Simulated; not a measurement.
Crystals of one structure type (rutile), relaxed and computed with plane-wave PAW PBE.

| crystal | a (Å) | V (Å³/atom) | ΔH_f (eV/atom) | B₀ by P(V) fit (GPa) | gap (eV) |
|---|---|---|---|---|---|
| SiO2 | 4.236 | 8.05 | -2.57 | 251 | 5.04 |
| TiO2 | 4.643 | 10.65 | -3.00 | 199 | 1.86 |
| SnO2 | 4.828 | 12.58 | -1.60 | 165 | 0.68 |
| IrO2 | ___ | ___ | ___ | ___ | ___ |

Task: Fill in the missing entries.

Result: 
- IrO2, a (Å): 4.528
- IrO2, V (Å³/atom): 10.87
- IrO2, ΔH_f (eV/atom): -0.78
- IrO2, B₀ by P(V) fit (GPa): 261
- IrO2, gap (eV): none

Not the usual ambient phase: SiO2, rutile. All cells were relaxed under the symmetry of their starts (and spin orders); stability against distortions was not tested throughout. Rows with no word on spin ran without spin polarisation. Scalar-relativistic: spin–orbit coupling is off unless named, which matters more the heavier the elements.

Potentials: the later of the program's two PAW sets.

Formation energies count from the lowest solids of the elements computed at the same level, not from gases.
